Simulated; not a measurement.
H in Pt$_{2}$W

Method: DFT PBE, scalar-relativistic, plane waves, PAW.

Plane waves to 420 eV, a k mesh through Γ of 16×16×16 on the computed 3-atom cell and Gaussian smearing (0.10 eV); no spin polarisation for the host; each changed cell takes a mesh and smearing chosen by its own gap and starts from the host's moments or customary ones, or runs without spin. Cells and atoms are relaxed to the nearest stationary point that keeps the symmetry of their start (forces under 0.02 to 0.04 eV/Å, stress under 0.1 to 0.2 GPa); energies are at zero smearing, without zero-point or thermal terms.

Relaxed host (gap on the mesh 0 eV):

```xyz
3
Lattice="-1.3971 1.9889 4.1767 1.3971 -1.9889 4.1767 1.3971 1.9889 -4.1767" Properties=species:S:1:pos:R:3 pbc="T T T"
Pt    0.0000    0.0000    5.5388
Pt    0.0000    0.0000    2.8146
W     0.0000    0.0000    0.0000
```

Cases: (1) 2 H in a 1×1×1 repeat of the cell, at (0.806 0.306 0.500), (0.194 0.694 0.500) in fractions of that repeat, 1.84 Å from the nearest atom of the relaxed host; (2) 1 H in a 1×1×1 repeat of the cell, at (0.500 0.000 0.500) in fractions of that repeat, 1.95 Å from the nearest atom of the relaxed host.

The table gives the energy per H taken from half an H2 molecule (negative: uptake is favourable), the swelling and the final surroundings.

```tsv
case	formula	energy per H (eV)	ΔV (%)	principal strains (%)	nearest host atoms of the first H	gap (eV)
1	H2Pt2W	0.86	+12.7	+6.2 +3.4 +2.6	4 (PtW) from 1.88 Å	0
2	HPt2W	1.08	+5.9	+4.6 +1.7 -0.5	6 (PtW) from 2.02 Å	0
```

Each ion keeps what symmetry its start has, so a lower place off a symmetric site can be missed, above all for H.

Relaxed structure of case 1, the lowest per ion:

```cif
data_structure
_symmetry_space_group_name_H-M 'Immm'
_symmetry_Int_Tables_number 71
_cell_length_a 2.9669
_cell_length_b 4.1143
_cell_length_c 8.5710
_cell_angle_alpha 90.000
_cell_angle_beta 90.000
_cell_angle_gamma 90.000
_cell_volume 104.62
loop_
_atom_site_label
_atom_site_type_symbol
_atom_site_symmetry_multiplicity
_atom_site_Wyckoff_symbol
_atom_site_fract_x
_atom_site_fract_y
_atom_site_fract_z
_atom_site_occupancy
Pt1 Pt 4 i 0.00000 0.00000 0.65994 1
W1 W 2 a 0.00000 0.00000 0.00000 1
H1 H 4 j 0.50000 0.00000 0.86591 1
```

Spin-orbit coupling is left out.

Cost: 3 runs of about 7.7 core-minutes in all, on Arm Neoverse V2 (shared hosts).